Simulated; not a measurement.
Calculated quadrupolar parameters for Ca2Al9Pt3

The cell is a measured structure from the Crystallography Open Database (COD), its atoms then relaxed with PBE in this cell.

```cif
data_Ca2Al9Pt3
_symmetry_space_group_name_H-M 'Cmcm'
_symmetry_Int_Tables_number 63
_cell_length_a 13.1049
_cell_length_b 7.6167
_cell_length_c 9.4788
_cell_angle_alpha 90.000
_cell_angle_beta 90.000
_cell_angle_gamma 90.000
loop_
_atom_site_label
_atom_site_type_symbol
_atom_site_symmetry_multiplicity
_atom_site_Wyckoff_symbol
_atom_site_fract_x
_atom_site_fract_y
_atom_site_fract_z
Ca Ca 8 g 0.3370 0.3334 0.2500
Al5 Al 16 h 0.1674 0.1674 0.0770
Al13 Al 8 g 0.6026 0.9428 0.2500
Al17 Al 8 f 0.5000 0.8327 0.5578
Al21 Al 4 c 0.5000 0.6310 0.2500
Pt23 Pt 8 e 0.3291 0.0000 0.0000
Pt27 Pt 4 a 0.0000 0.0000 0.0000
```

One atom of each set is listed; the run and its k-mesh use a cell of 28 atoms with edges of 7.58, 7.58, 9.48 Å.

Computed with an electronic-structure code: DFT, PBE, plane waves and PAW, scalar-relativistic, 420 eV cutoff, Γ-centred 5×5×4 k-points, Fermi–Dirac smearing 0.05 eV.

C_Q = eQV_zz/h, which is 24.18 MHz for Q = 1 b and V_zz = 10²¹ V/m²; η = (V_xx − V_yy)/V_zz.

⁴³Ca: I = 7/2, Q = -40.80 mb; ²⁷Al: I = 5/2, Q = 146.6 mb. Nuclear quadrupole moments: year-2017 set (Pyykkö).

Problem. What field gradients does the calculation give at each kind of site?

Solution. 

```tsv
site	atoms	first shell	V_zz (10²¹ V/m²)	η	C_Q (MHz)
Ca	4	11 Al at 3.03–3.18 Å, 6 Pt at 3.43–3.47 Å	-0.13	0.55	0.133
Al5	8	3 Pt at 2.58–2.64 Å, 6 Al at 2.75–3.28 Å, 3 Ca at 3.03–3.10 Å	1.88	0.23	6.66
Al13	4	2 Pt at 2.57 Å, 8 Al at 2.69–3.32 Å, 2 Ca at 3.08–3.18 Å	1.52	0.82	5.38
Al17	4	3 Pt at 2.59–2.63 Å, 8 Al at 2.77–3.32 Å, 2 Ca at 3.08 Å; also 1 Al at 3.64 Å	3.04	0.12	10.8
Al21	2	2 Pt at 2.57 Å, 6 Al at 2.73–2.75 Å	1.42	0.93	5.04
Pt23	4	8 Al at 2.57–2.64 Å	2.60	0.23	–
Pt27	2	8 Al at 2.57–2.64 Å	2.70	0.12	–
```

Pt has no stable isotope with a ground-state quadrupole moment in the table, so no C_Q is given.

The run finds no gap above 0.1 eV (a metal, or nearly one), so the gradients can move by 10 % or more with the k-mesh. Spin–orbit coupling is left out, which by the program's warning shifts gradients at and beside heavy atoms such as Pt by some per cent, and by up to a factor of two.

The relaxation (3 steps) took 2.1 min of wall time (4 min of CPU time) and 2 GiB at its peak, on 2 threads of Intel Xeon Platinum 8259CL CPU @ 2.50GHz (Skylake/Cascade Lake) (x86_64; 32 cores open to the job, memory cap 5.0 GiB, no GPU), a shared host with a load of 0.4 a core.
